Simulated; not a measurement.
Input file for the program:

Input:
```yaml
crystal:
  lattice:
    - [5.78485, 0.0, 0.0]
    - [0.0, 5.78485, 0.0]
    - [0.0, 0.0, 10.62878]
  atoms:
    - { symbol: Ga, position: [0.0, 0.5, 0.25] }
    - { symbol: Ga, position: [0.5, 0.0, 0.75] }
    - { symbol: Cu, position: [0.0, 0.0, 0.0] }
    - { symbol: Cu, position: [0.0, 0.0, 0.5] }
    - { symbol: Br, position: [0.23871, 0.26465, 0.12395] }
    - { symbol: Br, position: [0.26465, 0.76129, 0.87605] }
    - { symbol: Br, position: [0.76129, 0.73535, 0.12395] }
    - { symbol: Br, position: [0.73535, 0.23871, 0.87605] }
    - { symbol: Br, position: [0.23871, 0.73535, 0.37605] }
    - { symbol: Br, position: [0.26465, 0.23871, 0.62395] }
    - { symbol: Br, position: [0.76129, 0.26465, 0.37605] }
    - { symbol: Br, position: [0.73535, 0.76129, 0.62395] }
kpoints:
  mp_grid: { grid: [5, 5, 3] }
hamiltonian:
  xc: r2scan
  pseudopotentials: { kind: paw }
scf:
  occupations: { method: gaussian, width: 0.01 }
relax:
  f_tol: 0.01
  max_steps: 60
  cell: { stress_tol: 0.008 }
output: { eigenvalues: true }
```

Output (shortened):

```
Pseudopotential: Ga, paw, valence charge 13
Pseudopotential: Cu, paw, valence charge 19
Pseudopotential: Br, paw, valence charge 7
Functional definition: r2SCAN
Crystal: 12 atoms, lattice volume = 355.687 Å³
Basis set: ecut = 500 eV, 9059 PW (Γ), exchange–correlation on 180×180×320 points (64 copies of the dense FFT grid, shifted against one another)
Bands: 72, of which v1, the nominal top of the filled ones, is band 60 counted from 1 (59 counted from 0)
Symmetry: 8 space group operations
Space group: P-42c (ITA 112), of the structure as read, at distance tolerance 7.1e-5 Å
k-points: 12 of 75 (time reversal used)
SCF iter   1: F=—  HF=-43195.269571 eV  |F-HF|=—  |Δ(HF+E_count)|=         —  Δρ=1.41e-2  dr2=4.13e-1  dr2_τ=3.51e-2  ethr=1.77e-3  ⟨swp⟩=7.1  Hψ=3615  notcnv=0  defer=9
preconditioner: auto → Resta (q_TF=auto, 2.276 Å⁻¹)
SCF iter   2: F=—  HF=-43195.312559 eV  |F-HF|=—  |Δ(HF+E_count)|=   4.30e-2  Δρ=9.25e-3  dr2=1.93e-1  dr2_τ=3.17e-3  ethr=3.44e-4  ⟨swp⟩=2.8  Hψ=1812  notcnv=0  defer=61
SCF iter   3: F=—  HF=-43195.252282 eV  |F-HF|=—  |Δ(HF+E_count)|=   6.03e-2  Δρ=3.55e-3  dr2=2.89e-2  dr2_τ=2.33e-4  ethr=1.60e-4  ⟨swp⟩=2.2  Hψ=1698  notcnv=0  defer=65
SCF iter   4: F=—  HF=-43195.249876 eV  |F-HF|=—  |Δ(HF+E_count)|=   2.41e-3  Δρ=7.07e-4  dr2=1.03e-3  dr2_τ=3.12e-5  ethr=2.41e-5  ⟨swp⟩=2.4  Hψ=1103  notcnv=0  defer=65
SCF iter   5: F=—  HF=-43195.249692 eV  |F-HF|=—  |Δ(HF+E_count)|=   1.84e-4  Δρ=2.83e-4  dr2=2.64e-4  dr2_τ=3.69e-6  ethr=8.58e-7  ⟨swp⟩=2.0  Hψ=1493  notcnv=0  defer=65
SCF iter   6: F=—  HF=-43195.249767 eV  |F-HF|=—  |Δ(HF+E_count)|=   7.50e-5  Δρ=8.81e-5  dr2=2.36e-5  dr2_τ=2.91e-6  ethr=2.20e-7  ⟨swp⟩=2.0  Hψ=1207  notcnv=0  defer=65
SCF iter   7: F=—  HF=-43195.249715 eV  |F-HF|=—  |Δ(HF+E_count)|=   5.25e-5  Δρ=3.91e-5  dr2=5.04e-6  dr2_τ=6.45e-8  ethr=1.97e-8  ⟨swp⟩=2.1  Hψ=1326  notcnv=0  defer=65
SCF iter   8: F=—  HF=-43195.249715 eV  |F-HF|=—  |Δ(HF+E_count)|=   5.87e-7  Δρ=5.74e-6  dr2=1.48e-7  dr2_τ=1.77e-9  ethr=4.20e-9  ⟨swp⟩=2.2  Hψ=1169  notcnv=0  defer=65
SCF iter   9: F=-43195.249715 eV  HF=-43195.249715 eV  |F-HF|=1.02e-10  |Δ(HF+E_count)|=   4.93e-8  Δρ=1.34e-6  dr2=6.89e-9  dr2_τ=1.55e-10  ethr=8.33e-11  ⟨swp⟩=13.0  Hψ=3980  notcnv=0
SCF 1 converged in 9 iterations: F = -43195.249715 eV  dr2 = 6.89e-9
relax step   1: F+E_penalty+E_count = -43195.24971546 eV  Δ(F+E_penalty+E_count) = +0.000e0 eV  max|allowed force component| = 1.523e-2 eV/Å  Δτ_max = 0.0000 Å  P = -0.024 GPa  Ω = 355.687 Å³  (9 SCF iters, dr2 threshold 1.00e-7 eV, accepted)
Crystal: 12 atoms, lattice volume = 354.400 Å³
Basis set: ecut = 500 eV, 9027 PW (Γ), exchange–correlation on 180×180×320 points (64 copies of the dense FFT grid, shifted against one another)
iter 1 solved again at ethr=5.90e-7 eV; its pass at ethr=3.10e-3 eV (dr2=7.08e-4 eV) is discarded
SCF iter   1: F=—  HF=-43195.249014 eV  |F-HF|=—  |Δ(HF+E_count)|=         —  Δρ=3.44e-4  dr2=7.03e-4  dr2_τ=2.21e-3  ethr=5.90e-7  ⟨swp⟩=5.1  Hψ=3373  notcnv=0
preconditioner: auto → Resta (q_TF=auto, 2.278 Å⁻¹)
SCF iter   2: F=—  HF=-43195.250464 eV  |F-HF|=—  |Δ(HF+E_count)|=   1.45e-3  Δρ=2.38e-4  dr2=1.12e-4  dr2_τ=2.94e-6  ethr=5.86e-7  ⟨swp⟩=3.2  Hψ=1658  notcnv=0
SCF iter   3: F=—  HF=-43195.250458 eV  |F-HF|=—  |Δ(HF+E_count)|=   6.04e-6  Δρ=1.56e-4  dr2=7.45e-5  dr2_τ=5.09e-7  ethr=9.34e-8  ⟨swp⟩=2.0  Hψ=1584  notcnv=0
SCF iter   4: F=—  HF=-43195.250433 eV  |F-HF|=—  |Δ(HF+E_count)|=   2.52e-5  Δρ=4.63e-5  dr2=7.90e-6  dr2_τ=1.89e-7  ethr=6.21e-8  ⟨swp⟩=2.0  Hψ=984  notcnv=0
SCF iter   5: F=—  HF=-43195.250346 eV  |F-HF|=—  |Δ(HF+E_count)|=   8.71e-5  Δρ=2.10e-5  dr2=1.36e-6  dr2_τ=1.60e-8  ethr=6.58e-9  ⟨swp⟩=2.7  Hψ=1489  notcnv=0
SCF iter   6: F=—  HF=-43195.250346 eV  |F-HF|=—  |Δ(HF+E_count)|=   4.74e-7  Δρ=6.30e-6  dr2=1.45e-7  dr2_τ=3.72e-9  ethr=1.13e-9  ⟨swp⟩=2.0  Hψ=1259  notcnv=0
SCF iter   7: F=—  HF=-43195.250346 eV  |F-HF|=—  |Δ(HF+E_count)|=   6.05e-8  Δρ=2.54e-6  dr2=1.84e-8  dr2_τ=5.40e-10  ethr=1.21e-10  ⟨swp⟩=2.0  Hψ=1488  notcnv=0
SCF iter   8: F=-43195.250346 eV  HF=-43195.250346 eV  |F-HF|=8.22e-10  |Δ(HF+E_count)|=   1.69e-8  Δρ=5.42e-7  dr2=1.54e-9  dr2_τ=1.25e-10  ethr=1.21e-11  ⟨swp⟩=5.9  Hψ=3209  notcnv=0
SCF 2 converged in 8 iterations: F = -43195.250346 eV  dr2 = 1.54e-9
relax step   2: F+E_penalty+E_count = -43195.25034628 eV  Δ(F+E_penalty+E_count) = -6.308e-4 eV  max|allowed force component| = 3.869e-3 eV/Å  Δτ_max = 0.0057 Å  P = +0.004 GPa  Ω = 354.400 Å³  energy of the carried Pulay correction = +2.801e-4 eV  (8 SCF …
Crystal: 12 atoms, lattice volume = 354.400 Å³
iter 1 solved again at ethr=4.73e-7 eV; its pass at ethr=3.10e-3 eV (dr2=5.67e-4 eV) is discarded
SCF iter   1: F=—  HF=-43195.250162 eV  |F-HF|=—  |Δ(HF+E_count)|=         —  Δρ=4.25e-6  dr2=2.05e-8  dr2_τ=2.44e-8  ethr=4.73e-7  ⟨swp⟩=4.8  Hψ=6241  notcnv=0
preconditioner: auto → Resta (q_TF=auto, 2.278 Å⁻¹)
SCF iter   2: F=—  HF=-43195.250085 eV  |F-HF|=—  |Δ(HF+E_count)|=   7.74e-5  Δρ=4.34e-6  dr2=3.84e-8  dr2_τ=3.72e-9  ethr=1.71e-11  ⟨swp⟩=4.0  Hψ=2835  notcnv=0
SCF iter   3: F=—  HF=-43195.250085 eV  |F-HF|=—  |Δ(HF+E_count)|=   8.78e-9  Δρ=2.95e-6  dr2=1.81e-8  dr2_τ=6.50e-10  ethr=1.71e-11  ⟨swp⟩=2.0  Hψ=1584  notcnv=0
SCF iter   4: F=—  HF=-43195.250085 eV  |F-HF|=—  |Δ(HF+E_count)|=   5.65e-9  Δρ=5.03e-7  dr2=5.23e-10  dr2_τ=1.81e-10  ethr=1.51e-11  ⟨swp⟩=2.0  Hψ=1580  notcnv=0
SCF iter   5: F=—  HF=-43195.250085 eV  |F-HF|=—  |Δ(HF+E_count)|=  2.91e-11  Δρ=1.75e-7  dr2=7.85e-11  dr2_τ=6.90e-12  ethr=1.00e-12  ⟨swp⟩=2.0  Hψ=1488  notcnv=0
SCF iter   6: F=—  HF=-43195.250085 eV  |F-HF|=—  |Δ(HF+E_count)|=  6.55e-11  Δρ=1.16e-7  dr2=3.92e-11  dr2_τ=1.12e-12  ethr=1.00e-12  ⟨swp⟩=1.0  Hψ=864  notcnv=0
SCF iter   7: F=-43195.250085 eV  HF=-43195.250085 eV  |F-HF|=1.46e-11  |Δ(HF+E_count)|=  2.18e-11  Δρ=2.17e-8  dr2=2.33e-12  dr2_τ=1.41e-13  ethr=1.00e-12  ⟨swp⟩=5.0  Hψ=4353  notcnv=0
SCF 3 converged in 7 iterations: F = -43195.250085 eV  dr2 = 2.33e-12
relax step   3: F+E_penalty+E_count = -43195.25008472 eV  Δ(F+E_penalty+E_count) = +2.616e-4 eV  max|allowed force component| = 3.866e-3 eV/Å  Δτ_max = 0.0000 Å  P = +0.004 GPa  Ω = 354.400 Å³  stress off target by 7.00e-3 GPa  SCF on the basis re-selected at …
basis re-selected at this cell: Δ(F+E_penalty+E_count) = +2.616e-4 eV, ΔP = -0.001 GPa vs the last step
the relaxation is at rest under the 8 symmetry operations that the run kept from its start: a minimum is not shown …
SCF converged after 7 iterations
Free energy (F): -43195.250085 eV
Harris-Foulkes:  -43195.250085 eV  (|F-HF|=1.46e-11)
Internal energy: -43195.250085 eV  (E = F + TS)
E sigma→0 (E₀):  -43195.250085 eV
Fermi energy:    4.437821 eV
--- Per-component energies (eV) ---
  E_band       = -1638.092297
  E_kinetic    = 1897.248364
  E_local      = -20951.595863  (includes V_loc(G=0)·N_el)
  E_nonlocal   = 2248.452698
  E_hartree    = 9179.562951
  E_xc         = -2287.183947
  E_vxc        = -1267.955532  (∫ρ·V_xc dr)
  E_paw        = -25566.893737  (= ΣΔE_a)
  E_vpaw       = -1992.160950  (= ΣTr[D̂ρ^β])
  E_aug_tail   = 0.000229  (compensation charges beyond the density's cutoff)
  E_vtau       = 68.792878  (kinetic-family band-sum trace: ∫τ·v_τ [+ j·A + Jᵃ·Aᵃ] dr)
  E_ewald      = -7711.666874
  E_core_change = -3.173905  (= ΣΔE_core)
  E_smearing   =  0.000000  (= −TS)
  E_closure    =  0.000000  (closes the sum)
  Σ components = -43195.250085   (vs F -43195.250085, Δ=0.00e0)
  [band-id]    e_kinetic+e_local+e_nonlocal+2·e_hartree+e_vxc+e_vpaw+e_augmentation_tail+e_vtau = -1638.092275   (vs E_band -1638.092297, Δ=2.21e-5)
--- Forces (eV/Å), atoms counted from 1 ---
  atom   1  Ga     0.00000000     0.00000000     0.00000000
  atom   2  Ga     0.00000000     0.00000000     0.00000000
  atom   3  Cu     0.00000000     0.00000000     0.00000000
  atom   4  Cu     0.00000000     0.00000000     0.00000000
  atom   5  Br    -0.00177027     0.00141852     0.00386574
  atom   6  Br     0.00141852     0.00177027    -0.00386574
  atom   7  Br     0.00177027    -0.00141852     0.00386574
  atom   8  Br    -0.00141852    -0.00177027    -0.00386574
  atom   9  Br    -0.00177027    -0.00141852    -0.00386574
  atom  10  Br     0.00141852    -0.00177027     0.00386574
  atom  11  Br     0.00177027     0.00141852    -0.00386574
  atom  12  Br    -0.00141852     0.00177027     0.00386574
  max |Σ_I F_I| component: 3.90e-18 eV/Å
--- Stress (GPa, compression-positive) ---
        0.001992       0.000000       0.000000
        0.000000       0.001992       0.000000
        0.000000       0.000000       0.007000
  P = ⅓ Tr σ = 0.0037 GPa (0.037 kbar)
--- Band table (eV; the first three rows and the last of 12) ---
  k-point 0: bands = ["-110.7535", "-110.7535", "-66.6484", "-66.6484", "-66.6484", "-66.6484", "-66.6063", "-66.6063", "-12.9380", "-12.8623", "-12.8623", "-12.8520", "-12.8520", "-12.8488", "-12.8090", "-12.5448", "-12.3734", "-12.3711", "-12.3595", …
  k-point 1: bands = ["-110.7535", "-110.7535", "-66.6484", "-66.6484", "-66.6484", "-66.6484", "-66.6063", "-66.6063", "-12.9283", "-12.8962", "-12.8622", "-12.8622", "-12.8522", "-12.8522", "-12.7244", "-12.6062", "-12.3732", "-12.3722", "-12.3594", …
  k-point 2: bands = ["-110.7535", "-110.7535", "-66.6484", "-66.6484", "-66.6484", "-66.6484", "-66.6063", "-66.6063", "-12.9309", "-12.8921", "-12.8684", "-12.8660", "-12.8552", "-12.8478", "-12.7336", "-12.5311", "-12.3732", "-12.3711", "-12.3594", …
  k-point 11: bands = ["-110.7535", "-110.7535", "-66.6484", "-66.6484", "-66.6484", "-66.6484", "-66.6063", "-66.6063", "-12.9048", "-12.9031", "-12.8869", "-12.8855", "-12.8813", "-12.8752", "-12.5127", "-12.4995", "-12.3716", "-12.3714", "-12.3588", …
--- Relaxed structure (2 steps of the walk, 2 accepted, 1 SCFs on fresh bases) ---
  F+E_penalty+E_count = -43195.25008472 eV   max|allowed force component| = 3.866e-3 eV/Å   (the final SCF, on the basis selected at the relaxed cell)
  cell:  # Å, volume = 354.3995 Å³
    - [5.777626518060385, 0.0, 0.0]
    - [0.0, 5.777626518060385, 0.0]
    - [0.0, 0.0, 10.616814523237192]
  atoms:
    - { symbol: Ga, position: [0.0, 0.5, 0.25] }
    - { symbol: Ga, position: [0.5, 0.0, 0.75] }
    - { symbol: Cu, position: [0.0, 0.0, 0.0] }
    - { symbol: Cu, position: [0.0, 0.0, 0.5] }
    - { symbol: Br, position: [0.23965463505196163, 0.2649280170064676, 0.12401793876924945] }
    - { symbol: Br, position: [0.2649280170064676, 0.7603453649480385, 0.8759820612307505] }
    - { symbol: Br, position: [0.7603453649480385, 0.7350719829935323, 0.12401793876924945] }
    - { symbol: Br, position: [0.7350719829935323, 0.23965463505196163, 0.8759820612307505] }
    - { symbol: Br, position: [0.23965463505196163, 0.7350719829935323, 0.37598206123075045] }
    - { symbol: Br, position: [0.2649280170064676, 0.23965463505196163, 0.6240179387692494] }
    - { symbol: Br, position: [0.7603453649480385, 0.2649280170064676, 0.37598206123075045] }
    - { symbol: Br, position: [0.7350719829935323, 0.7603453649480385, 0.6240179387692494] }
```

Cost: about 2.6 core-minutes (a rough figure) on shared cores.

The workflow started from a Materials Project entry (that database holds measured and hypothetical structures alike); the Crystallography Open Database copy checked does not list it. Its standing as an ambient phase is unchecked. The cell was relaxed with r²SCAN under the symmetry of its start; its stability against distortions is not shown here. No spin polarisation was allowed. Scalar-relativistic: spin–orbit coupling is off unless named, which matters more the heavier the elements.

Potentials: the later of the program's two PAW sets.

The program is a plane-wave DFT code.
